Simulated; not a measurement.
PbI2:
Space group R-3m, hexagonal axes (No. 166); a = b = 4.594 Å, c = 42.851 Å, α = β = 90.00°, γ = 120.00°

| atom | site | symmetry | x | y | z |
|---|---|---|---|---|---|
| Pb | 3a | -3m | 0.0000 | 0.0000 | 0.0000 |
| Pb | 3b | -3m | 0.0000 | 0.0000 | 0.5000 |
| I | 6c | 3m | 0.0000 | 0.0000 | 0.1230 |
| I | 6c | 3m | 0.0000 | 0.0000 | 0.2897 |
(The calculation used a cell of 6 atoms; values per cell refer to that cell.)

Relaxed with r²SCAN+D4. 

Q: HSE06 on this cell (PAW) gives a gap of 3.00 eV. What does r²SCAN+D4 give?

A: 2.68 eV.

Cost on shared cores: the r²SCAN+D4 run (SCF on a 7×7×7 mesh, then bands and DOS) roughly 6 core-minutes, the HSE06 run (SCF on 4×4×4, then a few points) about 6 core-minutes (a rough figure); the tasks are unlike.

The workflow started from a Materials Project entry (that database holds measured and hypothetical structures alike); the Crystallography Open Database files this formula in space group No. 166, but the cells were not matched. It is not the phase usual at ambient conditions (space group No. 164). The cell was relaxed with r²SCAN+D4 under the symmetry of its start; its stability against distortions is not shown here. Scalar-relativistic: spin–orbit coupling is off unless named, which matters more the heavier the elements.

Potentials: the later of the program's two PAW sets.

The program is a plane-wave DFT code.
